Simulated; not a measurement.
According to DFT-r²SCAN+D4 with PAW potentials, Re in the dhcp (α-La type) structure (P6_3/mmc) relaxes to a = 2.754 Å, c = 8.895 Å. Re on 2a has 12 nearest neighbours from 2.73 Å (cuboctahedral); Re on 2c has 12 nearest neighbours from 2.73 Å (anticuboctahedral).

Electronic character: metallic (no gap).

The workflow started from a Materials Project entry (that database holds measured and hypothetical structures alike). Its sites differ from those of the usual phase in this space group: another stacking or structure type. The r²SCAN+D4 relaxation kept the symmetry of its start; its stability against distortions is not shown here. No spin polarisation was allowed. The pairwise dispersion correction was not fitted to metals. Axis ratios of metals converge slowly with the k-mesh, so a and c are less sure than the volume. Scalar-relativistic: spin–orbit coupling is off unless named, which matters more the heavier the elements.

Potentials: the later of the program's two PAW sets.
